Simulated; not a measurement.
K₄HgP₂: vacancy hop by nudged elastic band

The command:

```bash
dft run input.yaml --threads 4 --pin off --max-ram 8192MiB --backend cpu --events-out ev --progress --plain --runs-dir out
```

Input:

```yaml
crystal:
  lattice:
    - [2.81134195, 4.86938709, -8.2e-07]
    - [-2.81134195, 4.86938709, -8.2e-07]
    - [0.0, -6.49251312, 17.83143509]
  atoms:
    - { symbol: K, position: [0.37934962, 0.38778073, 0.08314916] }
    - { symbol: K, position: [0.60916826, 0.61760812, 0.4185381] }
    - { symbol: Hg, position: [-0.00236515, -0.00136825, -0.00110026] }
    - { symbol: P, position: [0.09012896, 0.08606304, 0.13447756] }
    - { symbol: P, position: [0.91595375, 0.9143897, 0.36725462] }
    - { symbol: K, position: [0.20050233, 0.20861401, 0.30991441] }
    - { symbol: K, position: [0.79047045, 0.79284027, 0.18791131] }
    - { symbol: K, position: [0.39202112, 0.39073025, 0.58496385] }
    - { symbol: K, position: [0.61661036, 0.61202707, 0.91671067] }
    - { symbol: Hg, position: [0.00252258, -0.00063508, 0.50113134] }
    - { symbol: P, position: [0.08177492, 0.0959025, 0.6316066] }
    - { symbol: P, position: [0.91429122, 0.90684143, 0.86828899] }
    - { symbol: K, position: [0.20887438, 0.20699031, 0.81049312] }
kpoints:
  mp_grid: { grid: [3, 3, 1] }
magnetization:
  spin_polarized: false
scf:
  occupations: { method: fermi_dirac, width: 0.05 }
hamiltonian:
  pseudopotentials: { kind: paw }
  xc: pbesol
basis:
  ecutwfc: 420
neb:
  images: 3
  relax_end_points: true
  climbing: true
  f_tol: 0.05
  max_iterations: 40
  order_check: false
  final_atoms:
    - { symbol: K, position: [0.37934962, 0.38778073, 0.08314916] }
    - { symbol: K, position: [0.60916826, 0.61760812, 0.4185381] }
    - { symbol: Hg, position: [-0.00236515, -0.00136825, -0.00110026] }
    - { symbol: P, position: [0.09012896, 0.08606304, 0.13447756] }
    - { symbol: P, position: [0.91595375, 0.9143897, 0.36725462] }
    - { symbol: K, position: [0.20050233, 0.20861401, 0.30991441] }
    - { symbol: K, position: [0.79047045, 0.79284027, 0.18791131] }
    - { symbol: K, position: [0.39202112, 0.39073025, 0.58496385] }
    - { symbol: K, position: [0.61661036, 0.61202707, 0.91671067] }
    - { symbol: Hg, position: [0.00252258, -0.00063508, 0.50113134] }
    - { symbol: P, position: [0.08177492, 0.0959025, 0.6316066] }
    - { symbol: P, position: [0.91429122, 0.90684143, 0.86828899] }
    - { symbol: K, position: [0.79044436, -0.20368265, 0.68995747] }
```

Origin of the cell: a database entry, scaled a little.

The cell is 1×1×2 cells of K4HgP2 with one K taken out; atom 13 (K) hops into the empty site, 3.87 Å away before the end points are relaxed. All atoms were shaken by about 0.02 Å first.

Output (shortened):

```
Warning: neb: disabling space-group detection — the band's intermediate images generally break the endpoint symmetry, so no spatial operation reduces the k-mesh or symmetrises the density, ex […]
Pseudopotentials: kind: paw
Pseudopotential: K, paw, valence charge 9, recommended cutoff 420 eV (normal), K.paw
Pseudopotential: Hg, paw, valence charge 20, recommended cutoff 420 eV (normal), Hg.paw
Pseudopotential: P, paw, valence charge 5, recommended cutoff 420 eV (normal), P.paw
Functional definition: PBEsol
  exchange = pbesol_x
  correlation = pbesol_c
parallel-image band execution: 3 concurrent image workers
NEB image 0
Crystal: 13 atoms, lattice volume = 488.207 Å³
Basis set: ecut = 420 eV, 9581 PW (Γ), exchange–correlation on 80×80×256 points (8 copies of the dense FFT grid, shifted against one another)
Bands: 75, of which v1, the nominal top of the filled ones, is band 62 counted from 1 (61 counted from 0)
Symmetry: 1 space group operations
[… 10 lines left out …]
Initial density: superposition of atomic densities (neutral atoms: chi_scale 0, normalization atom), corrected by the library's trained network
Functional: x = pbesol(κ = 0.804, μ = 0.123457), c = pbesol(β = 0.046)
SCF iter   1: F=—  HF=-40911.734040 eV  Δρ=4.58e-3  dr2=7.28e-1  defer=6
SCF iter   2: F=—  HF=-40912.026203 eV  Δρ=7.45e-3  dr2=5.97e0  defer=29  recentre
SCF iter   3: F=—  HF=-40911.686029 eV  Δρ=2.91e-3  dr2=4.94e-1  defer=21
[… 8 lines left out …]
SCF iter  12: F=—  HF=-40911.651049 eV  Δρ=3.70e-6  dr2=5.95e-7  defer=27
SCF iter  13: F=—  HF=-40911.651049 eV  Δρ=1.96e-6  dr2=1.30e-7  defer=27
SCF iter  14: F=-40911.651049 eV  HF=-40911.651049 eV  Δρ=1.00e-6  dr2=2.15e-8
NEB iter   1: max|band force component| = 8.780e-1 eV/Å  barrier→ = 0.7855 eV  barrier← = 0.7856 eV  Δτ_max = 0.1992 Å  (64 SCF iters)
NEB iter   2: max|band force component| = 2.861e-1 eV/Å  barrier→ = 0.4620 eV  barrier← = 0.4620 eV  CI = image 2  Δτ_max = 0.1963 Å  (34 SCF iters)
NEB iter   3: max|band force component| = 1.866e-1 eV/Å  barrier→ = 0.3365 eV  barrier← = 0.3366 eV  CI = image 2  Δτ_max = 0.1969 Å  (34 SCF iters)
NEB iter   4: max|band force component| = 1.329e-1 eV/Å  barrier→ = 0.2496 eV  barrier← = 0.2496 eV  CI = image 2  Δτ_max = 0.1972 Å  (36 SCF iters)
NEB iter   5: max|band force component| = 9.185e-2 eV/Å  barrier→ = 0.1871 eV  barrier← = 0.1871 eV  CI = image 2  Δτ_max = 0.1987 Å  (32 SCF iters)
NEB iter   6: max|band force component| = 4.897e-2 eV/Å  barrier→ = 0.1494 eV  barrier← = 0.1494 eV  CI = image 2  Δτ_max = 0.1999 Å  (32 SCF iters)
NEB iter   7: max|band force component| = 5.596e-1 eV/Å  barrier→ = 0.1293 eV  barrier← = 0.1293 eV  CI = image 2  Δτ_max = 0.2000 Å  (10 SCF iters)
NEB iter   8: max|band force component| = 3.737e-2 eV/Å  barrier→ = 0.1207 eV  barrier← = 0.1207 eV  CI = image 2  Δτ_max = 0.2000 Å  (32 SCF iters)
NEB iter   9: max|band force component| = 6.142e-1 eV/Å  barrier→ = 0.1262 eV  barrier← = 0.1263 eV  CI = image 2  Δτ_max = 0.1009 Å  (10 SCF iters)
NEB iter  10: max|band force component| = 7.155e-2 eV/Å  barrier→ = 0.1104 eV  barrier← = 0.1105 eV  CI = image 2  Δτ_max = 0.0994 Å  (31 SCF iters)
NEB iter  11: max|band force component| = 3.560e-2 eV/Å  barrier→ = 0.1030 eV  barrier← = 0.1030 eV  CI = image 2  Δτ_max = 0.1207 Å  (27 SCF iters)
NEB iter  12: max|band force component| = 3.877e-1 eV/Å  barrier→ = 0.0904 eV  barrier← = 0.0904 eV  CI = image 2  Δτ_max = 0.1414 Å  (9 SCF iters)
NEB iter  13: max|band force component| = 4.389e-2 eV/Å  barrier→ = 0.0809 eV  barrier← = 0.0810 eV  CI = image 3  Δτ_max = 0.0000 Å  (29 SCF iters)
--- NEB band (5 images, 13 band iterations, 380 SCF iterations, 114 more in tests of the images' electronic states and relaxations of end points) ---
  forward barrier  = 0.080950 eV
  backward barrier = 0.080984 eV
  lagrangian_above_aufbau_ev (what the smearing adds, to first order; not taken off the barriers): saddle image -0.062818 eV, end points -0.067059 and -0.067071 eV
  climbing image's point = of an order that was not read
  energies are F+E_penalty+E_count in eV, relative to image 0
  image     s (Å)  Δ vs image 0  max|band force component| (eV/Å)
      0    0.0000      0.000000                                 —
      1    2.2930      0.080916                          2.603e-2
      2    4.5858      0.073955                          4.389e-2
  *   3    6.8821      0.080950                          2.616e-2
      4    9.1785     -0.000034                                 —
```

The converged band:

```
image  path over all atoms (Å)  ΔF (eV)   K x      y  z (Å)
    0                     0.00    0.000  0.00  -3.25  14.23
    1                     2.29    0.081  0.73  -2.82  13.95
    2                     4.59    0.074  1.40  -2.44  13.38
    3                     6.88    0.081  2.07  -2.05  12.80
    4                     9.18    0.000  2.80  -1.62  12.52
```

Relaxed start, forces in eV/Å:

```xyz
13
Lattice="2.811 4.869 0.000 -2.811 4.869 0.000 0.000 -6.493 17.831" Properties=species:S:1:pos:R:3:forces:R:3 pbc="T T T" image=0
K    -0.001    3.245    1.458   -0.001   -0.001    0.001
K    -0.005    3.246    7.641    0.000    0.000    0.006
Hg    0.000   -0.001   -0.030   -0.001    0.000   -0.004
P    -0.003   -0.002    2.353    0.001    0.001    0.002
P    -0.002    6.489    6.441    0.000    0.001    0.000
K    -0.002   -0.001    5.547   -0.001   -0.001   -0.002
K    -0.002    6.490    3.294    0.000    0.000   -0.001
K    -0.015    0.006   11.145    0.001    0.000   -0.003
K     0.001   -0.002   16.218    0.000    0.001    0.001
Hg   -0.008   -3.245    8.801    0.000   -0.001   -0.001
P    -0.016   -3.239   11.123    0.000    0.001   -0.001
P     0.001    3.245   15.436    0.000   -0.001   -0.001
K     0.000   -3.248   14.232    0.000    0.000    0.006
```

Highest image (3), forces in eV/Å:

```xyz
13
Lattice="2.811 4.869 0.000 -2.811 4.869 0.000 0.000 -6.493 17.831" Properties=species:S:1:pos:R:3:forces:R:3 pbc="T T T" image=3
K     0.298    3.426    1.138   -0.003   -0.002    0.017
K    -0.328    3.056    7.638    0.005    0.003   -0.009
Hg    0.430    0.253    0.006   -0.009   -0.006   -0.004
P     0.142    0.098    2.366   -0.002   -0.001   -0.001
P    -0.248    6.345    6.692    0.004    0.002    0.000
K    -0.192   -0.110    5.641    0.003    0.002   -0.007
K     0.098    6.558    3.365   -0.014   -0.008    0.000
K    -0.707   -0.404   10.805    0.009    0.006   -0.016
K     0.870    0.496   15.546   -0.013   -0.008    0.012
Hg   -0.499   -3.533    9.072    0.007    0.003    0.004
P    -0.742   -3.668   11.436    0.009    0.005   -0.016
P     0.852    3.728   15.539   -0.010   -0.005    0.037
K     2.067   -2.052   12.805    0.014    0.008   -0.018
```

Relaxed end, forces in eV/Å:

```xyz
13
Lattice="2.811 4.869 0.000 -2.811 4.869 0.000 0.000 -6.493 17.831" Properties=species:S:1:pos:R:3:forces:R:3 pbc="T T T" image=4
K    -0.004    3.243    1.276    0.000    0.000   -0.002
K    -0.007    3.246    7.467    0.000    0.000   -0.001
Hg   -0.003   -0.003    0.123    0.000    0.001   -0.002
P    -0.006   -0.004    2.484    0.000    0.001    0.002
P    -0.006    6.491    6.572    0.000    0.000    0.003
K    -0.006   -0.001    5.631    0.000    0.000   -0.001
K    -0.006    6.489    3.378    0.000    0.000    0.000
K    -0.010    0.002   10.537    0.000    0.000    0.000
K     0.001   -0.001   15.612    0.000    0.001    0.001
Hg   -0.009   -3.246    8.955    0.000    0.000    0.002
P    -0.010   -3.244   11.321    0.000    0.000    0.000
P     0.002    3.245   15.633   -0.001   -0.002    0.001
K     2.802   -1.621   12.522    0.000    0.000   -0.003
```

Barrier of this path: 0.08 eV forwards, 0.08 eV backwards, after 13 band iterations.

Caveats: no moments, though an odd count or open d shells may carry them; no spin-orbit coupling, though heavy elements are present; the k mesh is coarse if the cell is a metal; a small cell with a neutral vacancy and no spin, whose shape can make like sites unlike; the cell is held at a rescaled volume, and strain moves barriers; the hop was drawn among near neighbours and need not be the easiest path; few images and a loose tolerance, and neither the top nor the ends were tested for their order; another atom moves far along the path.

Time: 4.6 min on 4 threads of Arm Neoverse V2, on a shared host, peak memory 1.8 GiB, from the program's own first density.
